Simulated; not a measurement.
Input, command and steps of a relaxation.

```yaml
crystal:
  lattice:
    - [3.5182505307, 0.0, 0.0]
    - [-1.7591252653, 3.0468943364, 0.0]
    - [0.0, 0.0, 5.0260726082]
  atoms:
    - { symbol: V, position: [0.0, 0.0, 0.0] }
    - { symbol: V, position: [0.0, 0.0, 0.5] }
    - { symbol: Re, position: [0.3333333333, 0.6666666667, 0.25] }
    - { symbol: Re, position: [0.6666666667, 0.3333333333, 0.75] }
basis:
  ecutwfc: 420
kpoints:
  mp_grid: { grid: [6, 6, 4] }
hamiltonian:
  xc: pbe
scf:
  occupations: { method: gaussian, width: 0.1 }
  lower_state_search: "off"
output:
  forces: true
  stress: true
  eigenvalues: true
relax:
  adjacent_minimum: "off"
  f_tol: 0.04
  max_steps: 70
  cell: { stress_tol: 0.4 }
```

```bash
dft run input.yaml --threads 1 --pin off --max-ram 2560MiB --backend cpu --events-out ev --progress --plain --runs-dir out
```

Theory: DFT PBE, scalar-relativistic, plane waves, PAW.

Of 9 frames 8 are shown, positions in Å and forces in eV/Å; the SCF threshold varies from step to step. Steps run on the plane waves of an earlier cell, with a Pulay correction in the pressure. The basis is chosen afresh for the last frame, the zero of the energies, and at times for earlier ones too; energy and pressure step there, also at an unchanged geometry. Here that happened at step 7 (-4 meV/atom, 0.4 GPa); the frames before carry an error of that size.

```xyz
4
Lattice="3.5183 0.0000 0.0000 -1.7591 3.0469 0.0000 0.0000 0.0000 5.0261" Properties=species:S:1:pos:R:3:forces:R:3 pbc="T T T" step=1 free_energy_over_end_meV_per_atom=359.29 pressure_GPa=49.62
V     0.0000    0.0000    0.0000    0.0000    0.0000    0.0000
V     0.0000    0.0000    2.5130    0.0000    0.0000    0.0000
Re    0.0000    2.0313    1.2565    0.0000    0.0000    0.0000
Re    1.7591    1.0156    3.7696    0.0000    0.0000    0.0000
4
Lattice="3.6913 0.0000 0.0000 -1.8456 3.1967 0.0000 0.0000 0.0000 5.2192" Properties=species:S:1:pos:R:3:forces:R:3 pbc="T T T" step=2 free_energy_over_end_meV_per_atom=31.60 pressure_GPa=8.88
V     0.0000    0.0000    0.0000    0.0000    0.0000    0.0000
V     0.0000    0.0000    2.6096    0.0000    0.0000    0.0000
Re    0.0000    2.1311    1.3048    0.0000    0.0000    0.0000
Re    1.8456    1.0656    3.9144    0.0000    0.0000    0.0000
4
Lattice="3.7577 0.0000 0.0000 -1.8788 3.2543 0.0000 0.0000 0.0000 5.2009" Properties=species:S:1:pos:R:3:forces:R:3 pbc="T T T" step=3 free_energy_over_end_meV_per_atom=10.63 pressure_GPa=1.67
V     0.0000    0.0000    0.0000    0.0000    0.0000    0.0000
V     0.0000    0.0000    2.6005    0.0000    0.0000    0.0000
Re    0.0000    2.1695    1.3002    0.0000    0.0000    0.0000
Re    1.8788    1.0848    3.9007    0.0000    0.0000    0.0000
4
Lattice="3.8052 0.0000 0.0000 -1.9026 3.2954 0.0000 0.0000 0.0000 5.1288" Properties=species:S:1:pos:R:3:forces:R:3 pbc="T T T" step=4 free_energy_over_end_meV_per_atom=5.96 pressure_GPa=-0.75
V     0.0000    0.0000    0.0000    0.0000    0.0000    0.0000
V     0.0000    0.0000    2.5644    0.0000    0.0000    0.0000
Re    0.0000    2.1970    1.2822    0.0000    0.0000    0.0000
Re    1.9026    1.0985    3.8466    0.0000    0.0000    0.0000
4
Lattice="3.8342 0.0000 0.0000 -1.9171 3.3205 0.0000 0.0000 0.0000 5.0428" Properties=species:S:1:pos:R:3:forces:R:3 pbc="T T T" step=5 free_energy_over_end_meV_per_atom=4.53 pressure_GPa=-0.55
V     0.0000    0.0000    0.0000    0.0000    0.0000    0.0000
V     0.0000    0.0000    2.5214    0.0000    0.0000    0.0000
Re    0.0000    2.2137    1.2607    0.0000    0.0000    0.0000
Re    1.9171    1.1068    3.7821    0.0000    0.0000    0.0000
4
Lattice="3.8287 0.0000 0.0000 -1.9144 3.3158 0.0000 0.0000 0.0000 5.0436" Properties=species:S:1:pos:R:3:forces:R:3 pbc="T T T" step=6 free_energy_over_end_meV_per_atom=4.42 pressure_GPa=0.02
V     0.0000    0.0000    0.0000    0.0000    0.0000    0.0000
V     0.0000    0.0000    2.5218    0.0000    0.0000    0.0000
Re    0.0000    2.2105    1.2609    0.0000    0.0000    0.0000
Re    1.9144    1.1053    3.7827    0.0000    0.0000    0.0000
4
Lattice="3.8287 0.0000 0.0000 -1.9144 3.3158 0.0000 0.0000 0.0000 5.0436" Properties=species:S:1:pos:R:3:forces:R:3 pbc="T T T" step=7 free_energy_over_end_meV_per_atom=0.13 pressure_GPa=0.41
V     0.0000    0.0000    0.0000    0.0000    0.0000    0.0000
V     0.0000    0.0000    2.5218    0.0000    0.0000    0.0000
Re    0.0000    2.2105    1.2609    0.0000    0.0000    0.0000
Re    1.9144    1.1053    3.7827    0.0000    0.0000    0.0000
4
Lattice="3.8370 0.0000 0.0000 -1.9185 3.3229 0.0000 0.0000 0.0000 5.0309" Properties=species:S:1:pos:R:3:forces:R:3 pbc="T T T" step=9 free_energy_over_end_meV_per_atom=0.00 pressure_GPa=0.03
V     0.0000    0.0000    0.0000    0.0000    0.0000    0.0000
V     0.0000    0.0000    2.5154    0.0000    0.0000    0.0000
Re    0.0000    2.2153    1.2577    0.0000    0.0000    0.0000
Re    1.9185    1.1076    3.7731    0.0000    0.0000    0.0000
```

The start puts this composition into another compound's structure type, which needn't suit it. At the end the space group is P6_3/mmc (tolerance 0.05 Å).

Time: 23 s on 1 thread of Intel(R) Xeon(R) Platinum 8259CL CPU @ 2.50GHz (Skylake/Cascade Lake), on a shared host, peak memory 0.4 GiB.

The k mesh is coarse. Spin–orbit coupling is left out, which can shift energies with elements as heavy as these.